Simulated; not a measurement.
MgO (CsCl type, Pm-3m) at seven volumes, PBEsol (plane waves, PAW), scaled uniformly. One row is withheld.

```
V (Å³/atom)  P (GPa)  gap on the k-mesh (eV)
-----------  -------  ----------------------
8.309          16.85                    3.38
8.583              ?                       ?
8.857           4.78                    2.75
9.131           0.00                    2.47
9.405          -4.09                    2.21
9.679          -7.61                    1.97
9.953         -10.64                    1.75
```

**Question.** Fit the shown pressures and predict the withheld one.

**Answer.** P = (3/2)B₀(x^(7/2) − x^(5/2))[1 + (3/4)(B′ − 4)(x − 1)] with x = (V₀/V)^(2/3). Least squares on the six rows gives V₀ = 9.131 Å³/atom, B₀ = 147 GPa, B′ = 4.09. At V = 8.583, x = 1.0421 and P = 10.33 GPa. The run itself gave 10.35 GPa.

**Question.** Do the same for the gap.

**Answer.** A parabola in y = ln(V/V₀) gives E_g = 2.47 + (-9.0)y + (7)y² eV; at y = -0.0619 that is 3.05 eV. The run gave 3.05 eV.

This is a known high-pressure phase of the composition, computed here at zero temperature and between about -11 and 17 GPa, far below the pressures at which it is stable. The PBEsol relaxation kept the symmetry of its start. At this level the phase is dynamically unstable at its zero-pressure volume (imaginary phonons).

Potentials: the later of the program's two PAW sets.
